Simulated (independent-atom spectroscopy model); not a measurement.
**Ca₂Sn₃O₈: ion backscattering**

Material: Ca₂Sn₃O₈, density 5.173 g/cm³ (from a DFT-relaxed cell). Calculated for a thin film: kinematic factor at the mean atomic weight, Rutherford cross section in the laboratory frame with L'Ecuyer screening, area = atoms × cross section. Energy loss, isotope splitting and nuclear resonances are left out, resolution is ideal, and atoms about as light as the ion give no peak.

Conditions: 2 MeV ⁴He ions, scattering angle 120°.

```
energy (keV)  assignment  relative intensity  kinematic factor  cross section (b/sr)
         927           O                 6.4            0.4635                 0.137
        1481          Ca                10.6            0.7403                 0.909
        1808          Sn               100.0            0.9038                  5.70
```

Task: How do the shares of the listed intensity compare with the atomic fractions?

Result: Sn: 85.4 % of the intensity, 23.1 % of the atoms; Ca: 9.1 % of the intensity, 15.4 % of the atoms; O: 5.5 % of the intensity, 61.5 % of the atoms. The Rutherford cross section grows roughly as Z².
